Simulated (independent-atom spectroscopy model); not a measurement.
Electron backscattering and penetration of Mn₂SiS₄

Material: Mn₂SiS₄, density 3.16 g/cm³ (from a DFT-relaxed cell). Monte Carlo simulation with 6000 electron tracks, free-atom Dirac elastic cross sections and the Joy-Luo stopping power; no straggling, secondaries or channelling.

Beam tilt 0° from the normal.

```
beam (keV)  backscatter coefficient  mean exit energy / beam energy  depth holding 99 % of tracks (nm)  median deposition depth (nm)  radius holding 90 % of exits (nm)
         7                     0.22                            0.65                                480                           160                                270
        15                     0.22                            0.65                               1700                           590                               1000
        20                     0.21                            0.64                               2800                           960                               1700
```

Run: 1.5 s of CPU time on 1 thread of Intel(R) Xeon(R) Processor @ 2.60GHz (shared host), peak memory 0.87 GiB.
